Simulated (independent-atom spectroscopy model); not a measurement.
**Angle-resolved photoemission from 1.2 nm InP on SiC**

Simulated: angle-resolved photoelectron peak ratio of a uniform film on a substrate, with effective attenuation lengths from TPP-2M inelastic mean free paths (nominal band gaps) corrected for elastic scattering by the single-scattering albedo, Dirac-Hartree-Slater cross sections, magic-angle geometry in the dipole approximation. Angles are from the surface normal. Film InP (4.3 g/cm³) on SiC (3.21 g/cm³), photon energy 1486.7 eV, peaks In 3d5/2 (film) and C 1s (substrate).

Attenuation lengths: 2.08 nm for the film peak in the film, 2.35 nm for the substrate peak in the film and 2.32 nm in the substrate.

The ratio is R = R∞·[1 − exp(−d/(L_f cos θ))]/exp(−d/(L_s cos θ)), with L_f and L_s the first two lengths and R∞ = 4.370 the ratio of the bulk signals, which holds the third.

```tsv
emission angle (°)	film/substrate ratio
0	3.19
10	3.25
20	3.45
30	3.83
40	4.50
45	5.01
50	5.72
55	6.75
```
